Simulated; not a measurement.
## Cs2ScInBr6 (Fm-3m), zone-centre modes

The calculation used an electronic-structure code, DFT PBE, scalar-relativistic, plane waves, PAW. Cutoff 420 eV, Γ-centred 4×4×4 k-points, Gaussian smearing of 0.05 eV. No spin polarisation.

The undisturbed cell (relaxed at this level; it needn't be the usual structure):

```xyz
10
Lattice="0.0000 5.8437 5.8437 5.8437 0.0000 5.8437 5.8437 5.8437 0.0000" Properties=species:S:1:pos:R:3 pbc="T T T"
Cs    8.7656    8.7656    8.7656
Cs    2.9219    2.9219    2.9219
Sc    0.0000    0.0000    0.0000
In    5.8437    5.8437    5.8437
Br    2.6678    5.8437    5.8437
Br    5.8437    5.8437    2.6678
Br    9.0196    5.8437    5.8437
Br    5.8437    2.6678    5.8437
Br    5.8437    9.0196    5.8437
Br    5.8437    5.8437    9.0196
```

Harmonic modes by finite displacements of 0.02 Å, without the LO–TO term.

**Question.** At this geometry, is the structure stable against these modes?

**Answer.** No: 3 modes are unstable, the strongest at 23i cm⁻¹.

**Question.** List the wavenumbers in cm⁻¹.

**Answer.** 23i, 23i, 23i, 0, 0, 0, 19, 19, 19, 22, 22, 22, 40, 40, 40, 50, 50, 50, 76, 76, 76, 104, 104, 104, 121, 121, 167, 212, 212, 212.

Cost: 1 run of about 2.8 core-minutes, on Arm Neoverse V1 (shared hosts).